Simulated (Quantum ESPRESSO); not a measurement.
Electric field gradients in SrCa2PN (changed cell)

```
Ca2SrNP
1.0
    4.74283     0.00000     0.00000
    0.00000     5.04682     0.00000
    0.00000     0.00000     4.74283
Sr Ca P N
1 2 1 1
Cartesian
  2.37141   0.00000   2.37141
  0.00000   2.52341   2.37141
  2.37141   2.52341   0.00000
  0.00000   0.00000   0.00000
  2.37141   2.52341   2.37141
```
The cell was made here from a computed Materials Project entry: one of 3 Ca replaced by Sr, cell and atoms relaxed (PBE without dispersion, pw.x of a modified build of Quantum ESPRESSO, symmetry kept). The parent is Ca3PN in Pm-3m; whether this form has been observed was not checked. The swapped cell is a model, not a known phase. Stability against distortions was not tested.

Principal values are ordered |Vxx| ≤ |Vyy| ≤ |Vzz|, η = (Vxx − Vyy)/Vzz, and C_Q = eQVzz/h is given by its size. Cores are frozen. Against all-electron runs on small test molecules, this scheme's |Vzz| missed by under 1 % on N. Sr, Ca, P had no test against all-electron runs.

Quadrupole moments taken as inputs (sizes, barn, from the tables of PySCF and pymatgen): ⁸⁷Sr 0.305, ⁴³Ca 0.0408, ¹⁴N 0.0204.

What do the calculations give at each independent site (field gradients by the PAW reconstruction of the field gradient on a scalar-relativistic PBE ground state (Quantum ESPRESSO, JTH datasets), 25 Ha, k-mesh 5×5×5 through Γ)?


```csv
site,site symmetry,Vzz (10²¹ V/m²),η_Q,∣C_Q∣ (MHz)
Sr (atom 1),4/mmm,-18.38,0.00,136 (⁸⁷Sr)
"Ca (atoms 2, 3)",mmm,-11.61,0.02,11.5 (⁴³Ca)
P (atom 4),4/mmm,2.93,0.00,–
N (atom 5),4/mmm,-0.53,0.00,0.26 (¹⁴N)
```
